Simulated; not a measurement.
Li:
```yaml
crystal:
  lattice:
    - [2.95349, 0.00000, 0.00000]
    - [-1.47674, 2.55780, 0.00000]
    - [0.00000, 0.00000, 4.83523]
  atoms:
    - { symbol: Li, position: [0.33333, 0.66667, 0.25000] }
    - { symbol: Li, position: [0.66667, 0.33333, 0.75000] }
```

Relaxed with PBE+D3(BJ). Special points in fractions of this cell's reciprocal vectors: Γ (0.000, 0.000, 0.000); M (0.500, 0.000, 0.000); K (0.333, 0.333, 0.000); A (0.000, 0.000, 0.500); L (0.500, 0.000, 0.500); H (0.333, 0.333, 0.500).

### Question
List the band energies nearest the Fermi level at these points for plane-wave PAW PBE+D3(BJ).

### Answer
In eV from the Fermi level; about four levels below and three above (degenerate sets whole), none deeper than 8.9 eV; … stands for higher levels left out; points with the same levels are listed once.

| k | below | above |
|---|---|---|
| Γ | -3.70 -0.06 | 3.26 13.44 13.44 |
| M | -0.10 | 1.17 5.00 6.21 |
| K | – | 1.36 2.42 2.42 |
| A | -2.54 -2.54 | 8.55 8.55 … |
| L | – | 0.71 0.71 3.85 3.85 |
| H | – | 2.31 2.31 2.92 2.92 |

Space group P6_3/mmc (hcp (Mg type)). The first step of the workflow began from a Materials Project structure, measured or hypothetical; the Crystallography Open Database files this formula in space group No. 194, but the cells were not matched. It is not the phase usual at ambient conditions (space group No. 229). The cell was relaxed with PBE+D3(BJ) under the symmetry of its start; its stability against distortions is not shown here. The pairwise dispersion correction was not fitted to metals.

Potentials: the earlier of the program's two PAW sets.
